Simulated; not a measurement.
A generator proposed this cell of Ta2O3.

```xyz
5
Lattice="2.5704 0.0000 0.0000 0.0000 2.5704 0.0000 0.0000 0.0000 7.7111" Properties=species:S:1:pos:R:3 pbc="T T T"
Ta    0.0000    0.0000    6.4259
Ta    0.0000    0.0000    1.2852
O     1.2852    1.2852    0.0000
O     1.2852    1.2852    2.5704
O     1.2852    1.2852    5.1407
```

Computed with DFT PBE, scalar-relativistic, plane waves, PAW. Settings: cutoff 420 eV, Γ-centred mesh 6×6×2 on the computed 5-atom cell, Gaussian smearing of 0.10 eV; no spin polarisation.

Formation energies are uncorrected and refer to the elements' standard structures at the same level (O₂ as a molecule).

Problem. How far from equilibrium is it?

Solution. The pressure is 41.4 GPa (the mean over three directions, positive in compression), the largest force is 9.09 eV/Å, and the energy is −1.14 eV/atom against the elements. The shortest distance is 2.23 Å.

Problem. How much does it gain on relaxing, and where does it end?

Solution. Relaxing gains about 0.54 eV/atom (the start's value is from the coarse mesh, so the gain is rough) in 29 ionic steps and ends at −1.68 eV/atom on the finer mesh. The symmetry stays P4/mmm (No. 123). The volume per atom grows by 30.4 %, from 10.2 to 13.3 Å³. The shortest distance goes from 2.23 Å (Ta–O) to 2.18 Å (Ta–O). Conventional cell: a = 2.748 Å, c = 8.800 Å. Ta has 4 O at 2.18 Å, 4 O at 2.42 Å and 5 Ta at 2.75–2.89 Å; around O on a site of symmetry 4/mmm lie 8 Ta at 2.42 Å, 2 O at 2.43 Å and 4 O at 2.75 Å; around O on a site of symmetry 4mm lie 4 Ta at 2.18 Å, 1 O at 2.43 Å and 4 O at 2.75 Å.

The last run used a 14×14×6 mesh (in the run's order of axes) for its 5-atom cell and Gaussian smearing of 0.10 eV. No dispersion correction is applied, so the spacing and binding between layers, chains or molecules are poorly described. These runs have no spin–orbit coupling, which can matter for Ta. The relaxation can't lower the symmetry of the start. Symmetry constrained the relaxation, so the result can be a saddle point.

Wall times with 5 atoms in the input, where recorded: PBE single point (3 runs), 2.3 to 9 s each; PBE cell relaxation (2 runs), 30 s to 5.3 min each. They ran on one thread of Arm Neoverse V1. Launch command: `dft run input.yaml --threads 1 --pin off --max-ram 2048MiB --backend cpu --events-out ev --progress --plain --runs-dir out`. This isn't a like-for-like benchmark. The hosts were shared with other jobs. The program was a development build.
